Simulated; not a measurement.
**Property card for ZrSi₂**

ZrSi$_{2}$:
```
ZrSi2
1.0
    0.00000     3.14049     3.14049
    3.14049     0.00000     3.14049
    3.14049     3.14049     0.00000
Zr Si
1 2
Cartesian
  0.00000   0.00000   0.00000
  1.57025   1.57025   1.57025
  4.71074   4.71074   4.71074
```

Space group Fm-3m (No. 225), fluorite; conventional cell a = 6.2810 Å, b = 6.2810 Å, c = 6.2810 Å, α = 90.00°, β = 90.00°, γ = 90.00°.

Method: DFT-r²SCAN with PAW potentials. Geometry: relaxed at this level of theory. Other levels are named where they apply.

**Cell and energy**

```yaml
volume_per_atom: 20.65 Å³
density: 3.95 g/cm³
Formation energy from the elements (no fitted shifts): 0.25 eV/atom
```

**Electronic structure**

```yaml
electronic_character: metallic (no gap)
Density of states at the Fermi level: 0.96 states/eV per atom (mean over ±0.08 eV)
```

**Mechanics**

```yaml
Bulk modulus (Birch–Murnaghan fit): 85.9 GPa
Pressure derivative B′: 4.0
Elastic constants (relaxed ions, GPa): C11 = -14.9, C12 = 133, C44 = -37.5
mechanical_stability: unstable (C has a negative eigenvalue)
```

A made-up cell: these elements were put on the sites of a structure type; neither database checked (COD, Materials Project) lists it. COD files the formula under space group No. 63, so this cell is a hypothetical polymorph. It lies above the elements in energy and is elastically unstable, so at this level it is not a stable phase. The r²SCAN relaxation kept the symmetry of its start. The run is not spin-polarised. As this level gives no gap, shear constants depend on the k-mesh and smearing (Fermi–Dirac, 0.1 eV here). The references are the lowest solids computed at this level, not always the standard phases. Spin–orbit coupling is left out wherever it is not named.

Potentials: the later of the program's two PAW sets.
